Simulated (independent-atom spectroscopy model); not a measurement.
# Dy₂In: calculated X-ray and electron spectroscopy data

Density 8.849 g/cm³ (from a cell in the Crystallography Open Database); formula mass 440 g/mol; mass fractions Dy 73.9 %, In 26.1 %.

**Electron mean free paths.** Computed with TPP-2M (inelastic) and free-atom Dirac partial waves (elastic, transport); the effective attenuation length for overlayers is L = λ(1 − 0.738 ω) with albedo ω = λ/(λ + λ_tr). The TPP-2M gap parameter is set to 0, which shortens the paths if the solid is an insulator. Both formulas are extrapolated above 2 keV.

TPP-2M valence count per formula unit: 21; free-electron plasmon energy 18.7 eV.

| energy (eV) | inelastic λ (nm) | elastic (nm) | transport (nm) | albedo | attenuation length (nm) |
| --- | --- | --- | --- | --- | --- |
| 100 | 0.510 | 0.299 | 1.56 | 0.246 | 0.417 |
| 200 | 0.666 | 0.429 | 1.95 | 0.255 | 0.541 |
| 300 | 0.836 | 0.523 | 2.00 | 0.294 | 0.654 |
| 1000 | 1.91 | 0.943 | 4.35 | 0.305 | 1.48 |
| 1440 | 2.52 | 1.14 | 6.44 | 0.281 | 2.00 |
| 4610 | 6.39 | 2.13 | 28.3 | 0.184 | 5.52 |
| 5000 | 6.83 | 2.23 | 31.6 | 0.178 | 5.94 |
| 10000 | 12.2 | 3.35 | 85.8 | 0.124 | 11.1 |

**Photoelectron survey.** Simulated survey. Each area is atoms × Dirac-Hartree-Slater cross section × dipole angular factor (unpolarised light) × TPP-2M mean free path, with flat transmission and tabulated elemental binding energies, so there are no chemical shifts. The TPP-2M gap parameter is set to 0, which shortens the paths if the solid is an insulator. At this photon energy non-dipole terms are ignored and TPP-2M is extrapolated. Listed are full shells bound by more than 14 eV, with kinetic energy above 150 eV and area above 1 % of the strongest (a doublet is listed only if both partners pass the cuts on binding and kinetic energy, and then whole if its stronger partner passes 1 %); Auger lines and the 2s levels of N, O and F are left out, and shallow levels are bands in real solids.

Conditions: photon energy 2984.3 eV, 54.7° between source and analyser.

Peaks as binding energy (eV) (assignment, relative intensity): 16.9 (In 4d5/2, 1.7), 17.7 (In 4d3/2, 1.2), 26.3 (Dy 5p, 4.6), 49.9 (Dy 5s, 1.7), 73.5 (In 4p, 5.7), 122.9 (In 4s, 2.0), 153.6 (Dy 4d, 39.9), 293.2 (Dy 4p3/2, 21.3), 333.5 (Dy 4p1/2, 10.8), 414.2 (Dy 4s, 8.8), 443.9 (In 3d5/2, 13.3), 451.4 (In 3d3/2, 9.3), 665.3 (In 3p3/2, 18.1), 703.2 (In 3p1/2, 9.4), 827.2 (In 3s, 7.7), 1292.0 (Dy 3d5/2, 100.0), 1333.0 (Dy 3d3/2, 70.3), 1676.0 (Dy 3p3/2, 53.9), 1842.0 (Dy 3p1/2, 23.4), 2047.0 (Dy 3s, 14.2).

**Photon attenuation.** Computed as the mass-weighted sum of elemental attenuation coefficients from the Elam tables.

```
hν (keV)  μ/ρ (cm²/g)  half-value layer (mm)  photo (%)  coherent (%)  incoherent (%)
    4.04        814.5               0.000962       99.2           0.8             0.0
    5.31        435.0                0.00180       98.7           1.3             0.0
      15        86.72                0.00903       97.3           2.6             0.1
   17.48        57.83                 0.0135       96.6           3.2             0.1
      40        10.49                 0.0747       93.3           5.8             1.0
   59.54        11.17                 0.0701       96.1           2.9             1.0
   140.5        1.214                  0.645       85.4           6.1             8.4
     200       0.5226                   1.50       74.3           7.5            18.2
     356       0.1746                   4.49       46.6           7.7            45.8
     731      0.07755                   10.1       18.2           4.3            77.6
```

**X-ray fluorescence.** Simulated primary fluorescence of a thick homogeneous sample (Sherman equation, xraylib cascade cross sections); no secondary enhancement or detector response. Only a fixed set of main lines is modelled (Kα, Kβ; from Sc Lℓ, Lη, Lα, Lβ1-4,6,15, Lγ1-3; from Gd Mα and Mβ, which are rough), and Siegbahn partners within 80 eV are merged at their weighted mean. Lines under 1 keV or 0.3 % are left out.

Conditions: 22.163 keV photons, incidence 30°, take-off 60° from the surface.

```tsv
energy (keV)	assignment	relative intensity	depth (μm)
1.291	Dy Mα1,2	0.84	0.42
3.286	In Lα1,2	2.1	0.97
3.487	In Lβ1	0.93	1.1
3.559	In Lβ3,4	0.60	1.2
5.743	Dy Lℓ	3.2	2.4
6.491	Dy Lα1,2	100.0	3.1
6.534	Dy Lη	1.7	3.2
7.204	Dy Lβ4	19.1	3.9
7.248	Dy Lβ1	79.6	3.9
7.370	Dy Lβ3	27.9	4.1
7.374	Dy Lβ6	1.3	4.1
7.636	Dy Lβ2,15	23.6	4.4
8.426	Dy Lγ1	11.0	3.1
8.737	Dy Lγ2,3	7.8	2.7
```

The depth is the 1/e sampling depth of each line in this geometry.
